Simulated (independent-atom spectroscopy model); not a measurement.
## X-ray reflectivity of InSb / SiC / Al₂O₃ / Si

Model calculation of the specular X-ray reflectivity by Parratt recursion with Névot-Croce roughness and Henke factors; no beam divergence or background; θ is the grazing angle of incidence, not 2θ. Photon energy 8047.8 eV; layers from the top.

```
layer  density (g/cm³)  thickness (nm)  roughness of its top (nm)
 InSb              5.5            4.34                       0.58
  SiC             3.19             2.3                       0.77
Al₂O₃             3.51            37.7                       0.77
   Si             2.33       substrate                       0.64
```

(θ (°), log₁₀ R): (0.070, -0.02), (0.090, -0.03), (0.110, -0.03), (0.130, -0.04), (0.150, -0.05), (0.170, -0.06), (0.190, -0.07), (0.210, -0.08), (0.230, -0.09), (0.250, -0.12), (0.270, -0.21), (0.290, -0.91), (0.310, -0.67), (0.330, -1.26), (0.350, -1.05), (0.370, -1.06), (0.390, -1.44), (0.410, -1.49), (0.430, -1.33), (0.450, -1.44), (0.470, -1.74), (0.490, -1.76), (0.510, -1.63), (0.530, -1.69), (0.550, -1.94), (0.570, -2.08), (0.590, -1.97), (0.610, -1.94), (0.630, -2.11), (0.650, -2.35), (0.670, -2.36), (0.690, -2.26), (0.710, -2.31), (0.730, -2.54), (0.750, -2.76), (0.770, -2.70), (0.790, -2.62), (0.810, -2.73), (0.830, -3.01), (0.850, -3.20)

The reflectivity stays below one half from 0.29° on. Away from its ends the grid shows 7 minima deeper than 0.02 in log₁₀ R, and log₁₀ R is -3.2 at 0.85°.
